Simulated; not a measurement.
The cell whose phonons are given is a generated cell of TiB2: the first start was made by placing the elements on the sites of a structure type, and the end was not matched to a known phase here, so it may be hypothetical. Known forms of TiB2 include space group No. 191.

Phonons of a relaxed structure of TiB₂ by density-functional perturbation theory (low response-accuracy setting, no LO–TO term) at Γ and zone-boundary points with q components 0 or ½ of the primitive reciprocal vectors. Computed with r2SCAN (plane waves to 500 eV, PAW, scalar-relativistic). Γ-centred k-mesh 16×16×16, Fermi–Dirac smearing 0.05 eV. The values are rounded to 5 cm⁻¹; in metals and narrow-gap cells they move by 10 % and more with mesh and smearing.

```yaml
crystal:
  lattice:
    - [0.00000, 2.54706, 2.54706]
    - [2.54706, 0.00000, 2.54706]
    - [2.54706, 2.54706, 0.00000]
  atoms:
    - { symbol: Ti, position: [0.00000, 0.00000, 0.00000] }
    - { symbol: B, position: [0.25000, 0.25000, 0.25000] }
    - { symbol: B, position: [0.75000, 0.75000, 0.75000] }
```

Space group Fm-3m (No. 225), fluorite type.

```tsv
q	wavenumbers (cm⁻¹; i marks imaginary)
Γ	0 (×3), 115 (×3), 550 (×3)
L (½, 0, 0)	90i (×3), 355 (×2), 430, 515, 550 (×2)
X (½, ½, 0)	335i (×2), 85i, 280, 480 (×2), 505 (×2), 560
```

Task: What do these wavenumbers say about the structure?

Result: It is dynamically unstable: imaginary modes at L (½, 0, 0) (90i cm⁻¹), X (½, ½, 0) (335i cm⁻¹).

Task: The atoms are displaced along the most unstable mode at X (½, ½, 0) (one member of a degenerate set) (largest move 0.15 Å) and cell and atoms are relaxed. What results?

Result: The pattern moves Ti by 0.56, B by 1.00 (largest amplitude of each element, relative to the largest of all) and lowers the symmetry to Cmcm (No. 63) in a cell of 6 atoms. On relaxation it does not go back: it reaches P6/mmm (No. 191), AFLOW prototype AB2_hP3_191_a_d (C32, as in AlB2), 1.77 eV/atom below the parent; volume -22.7 %.

```cif
data_B2Ti
_chemical_formula_sum 'Ti1 B2'
_space_group_name_H-M_alt 'P6/mmm'
_space_group_IT_number 191
_space_group_name_Hall '-P 6 2'
_cell_length_a 3.02491
_cell_length_b 3.02491
_cell_length_c 3.22380
_cell_angle_alpha 90.000
_cell_angle_beta 90.000
_cell_angle_gamma 120.000
loop_
_atom_site_label
_atom_site_type_symbol
_atom_site_symmetry_multiplicity
_atom_site_Wyckoff_symbol
_atom_site_fract_x
_atom_site_fract_y
_atom_site_fract_z
_atom_site_occupancy
Ti1 Ti 1 a 0.00000 0.00000 0.00000 1
B1 B 2 d 0.33333 0.66667 0.50000 1
```

Task: The atoms are displaced along the most unstable mode at L (½, 0, 0) (one member of a degenerate set) (largest move 0.15 Å) and cell and atoms are relaxed. What results?

Result: The pattern moves Ti by 0.85, B by 1.00 (largest amplitude of each element, relative to the largest of all) and lowers the symmetry to P-1 (No. 2) in a cell of 6 atoms. On relaxation it does not go back: it reaches R-3m (No. 166), 1.37 eV/atom below the parent; volume -15.3 %.

TiB2 is taken in the trigonal space group R-3m, hexagonal axes (No. 166), Pearson symbol hR6. Conventional cell: a = 3.018 Å, b = 3.018 Å, c = 21.289 Å, α = 90.00°, β = 90.00°, γ = 120.00°. Ti on 6c sees 1 B at 2.201 Å and 9 B at 2.334–2.429 Å and 6 Ti at 3.018 Å and 1 Ti at 3.203 Å. B1 on 6c sees 3 B at 1.815 Å and 1 Ti at 2.201 Å and 3 Ti at 2.429 Å. B2 on 6c is coordinated by 3 B at 1.745 Å and 6 Ti at 2.334–2.400 Å. (Neighbours: up to the widest gap in distance over summed covalent radii, below 1.35, at either atom; cation-cation and far metal-metal contacts left out.)
(The calculation used a cell of 6 atoms; values per cell refer to that cell.)

No spin polarisation in the result.
